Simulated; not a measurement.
Input:

Ga2Pt:
```xyz
3
Lattice="0.0000 3.0036 3.0036 3.0036 0.0000 3.0036 3.0036 3.0036 0.0000" Properties=species:S:1:pos:R:3 pbc="T T T"
Ga     4.5054     4.5054     4.5054
Ga     1.5018     1.5018     1.5018
Pt     0.0000     0.0000     0.0000
```

This is the PBE-relaxed structure.

**Question.** All from DFT-PBE with PAW potentials, unless another level is named. Give the formation energy from the elements (no fitted shifts).

**Answer.** -0.58 eV/atom.

**Question.** And the density of states at the Fermi level?

**Answer.** 0.42 states/eV per atom (mean over ±0.08 eV).

Space group Fm-3m (fluorite or antifluorite type). The workflow started from a Materials Project entry (that database holds measured and hypothetical structures alike); the Crystallography Open Database files this formula in space group No. 225, but the cells were not matched. Whether it is the stable phase at ambient conditions was not checked. Symmetry was held in the PBE relaxation; whether a distortion lowers the energy is not shown. No spin polarisation was allowed. The references are the lowest solids computed at this level, not always the standard phases. Spin–orbit coupling is left out wherever it is not named.

Potentials: the earlier of the program's two PAW sets.
